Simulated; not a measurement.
A plane-wave DFT run (scalar-relativistic PAW potentials unless the input names others): input and command.

```yaml
crystal:
  lattice:
    - [3.855137152, 0.0, 0.0]
    - [0.0, 3.855137152, 0.0]
    - [0.0, 0.0, 3.976529482]
  atoms:
    - { symbol: K, position: [0.5, 0.5, 0.5] }
    - { symbol: Pt, position: [0.0, 0.0, 0.0], spin: 0.65 }
    - { symbol: O, position: [0.0, 0.5, 0.0], spin: 0.33 }
    - { symbol: O, position: [0.5, 0.0, 0.0], spin: 0.33 }
    - { symbol: O, position: [0.0, 0.0, 0.5], spin: 0.33 }
basis:
  ecutwfc: 420
kpoints:
  mp_grid: { grid: [10, 10, 10] }
hamiltonian:
  xc: pbe
  pseudopotentials: { kind: nc }
scf:
  occupations: { method: gaussian, width: 0.1 }
  max_iter: 50
output:
  forces: true
  eigenvalues: true
  stress: true
magnetization:
  spin_polarized: true
  spin_orbit: true
```

```bash
dft run input.yaml --threads 1 --pin off --max-ram 2560MiB --backend cpu --events-out ev --progress --plain --runs-dir out
```

Problem. What will the program do with this input?

Solution. The program refuses it, because of spin-orbit coupling on scalar files and without noncollinear: true (magnetization: {"spin_polarized": true} → {"spin_polarized": true, "spin_orbit": true}; hamiltonian.pseudopotentials: not typed → {"kind": "nc"}). With the sound run's settings it is accepted.

Abridged log:
```
Error: 2 input errors — fix all and re-run
  1. inconsistent input (magnetization.spin_orbit, magnetization.noncollinear): true requires noncollinear: true — spin–orbit coupling acts on 2-spinor wavefunctions; set both flags
  2. inconsistent input (magnetization.spin_orbit, hamiltonian.pseudopotentials.kind): true requires a fully-relativistic hamiltonian.pseudopotentials.kind (nc_fr or paw_fr), or kind: all_electron without datasets and paw, which then solves Dirac's equation on LAPW. paw_fr resolves this project's PAW files (source: dft) by j as it reads them
```